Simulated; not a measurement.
# NaBeH3, a strained cell with displaced atoms

```yaml
crystal:
  lattice:
    - [6.46850, -0.02639, -0.00838]
    - [-0.01320, 3.26178, -0.00003]
    - [-0.00419, -0.00003, 3.21850]
  atoms:
    - { symbol: Na, position: [0.24400, 0.49788, 0.49932] }
    - { symbol: Na, position: [0.75047, 0.45715, 0.49392] }
    - { symbol: Be, position: [0.99832, 0.02387, 0.98080] }
    - { symbol: Be, position: [0.50087, 0.03465, 0.02267] }
    - { symbol: H, position: [0.02631, 0.01763, 0.49188] }
    - { symbol: H, position: [0.50838, 0.03997, 0.55887] }
    - { symbol: H, position: [0.25273, 0.06418, 0.99283] }
    - { symbol: H, position: [0.76757, 0.01380, 0.02896] }
    - { symbol: H, position: [0.00423, 0.50641, 0.02554] }
    - { symbol: H, position: [0.48460, 0.51064, 0.96236] }
```

Level: PBE, no spin polarisation; 420 eV; 3×6×6 (shifted by 0.5, 0.5, 0 steps) mesh; gaussian occupations (width 0.0226 eV); the program, fixed geometry.

Q: What is the band gap?

A: The gap on the k mesh is 1.85 eV; the mesh may miss the band edges, so the true gap of this level can be smaller.

Q: What does the stress say?

A: The pressure is 8.7 GPa (compression positive), so with the atoms held at these fractions the cell would first expand; the forces are large, so a full relaxation may end otherwise. The principal stresses 7.1, 8.6, 10.5 GPa differ, so its shape would change too.

Q: What is the character of the valence top and the conduction bottom?

A: Within 0.7 eV of the edges, the states project mainly on H s (92 %) below the gap and on Be s (75 %) above it.

Q: Is it stable against the elements?

A: 0.01 eV an atom against the elements' usual phases (free molecules for gases, crystals otherwise, with no correction for O₂ or N₂), too near zero to call. Relaxing would lower it.

Q: Where is the largest force?

A: The largest is on H6: 1.14 eV/Å, components (-0.07, -0.39, -1.07). It makes 159° with the line to a nearest neighbour, Be4 at 1.49 Å, pointing away from it.

Origin: a strained cell with displaced atoms, so it need not be a known compound. Caveats: an odd or shifted mesh can miss the band edges, so this level's true gap may be smaller.

Run time: the run behind this (10 atoms in its input) took 9.6 s of wall time on 2 threads (processor not recorded). The program was a development build.
